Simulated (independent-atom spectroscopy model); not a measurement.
Simulated microprobe data: single-scattering Monte Carlo (8000 tracks, Dirac elastic cross sections, Joy-Luo stopping), k-ratios against notional pure-element standards, absorption on the way out, no fluorescence or Coster-Kronig feeding. H to Be give no line.

Q: At 10 keV and take-off angle 52.5° a compound of density 6.808 g/cm³ gives the k-ratios Pt Mα 0.298, I Lα 0.666. It holds only these elements. What is its simplest formula?

A: The composition follows by iterating the matrix correction: PtI₃, with mass fractions Pt 33.9 %, I 66.1 %. The matrix corrections, mass fraction over k-ratio, are Pt 1.14, I 0.99; the escaping fractions of the generated X-rays are Pt 0.84, I 0.94.

Run: 0.37 s of CPU time on 1 thread of Intel(R) Xeon(R) Processor @ 2.60GHz (shared host), peak memory 0.87 GiB. The time includes the standards where they had not yet been cached.
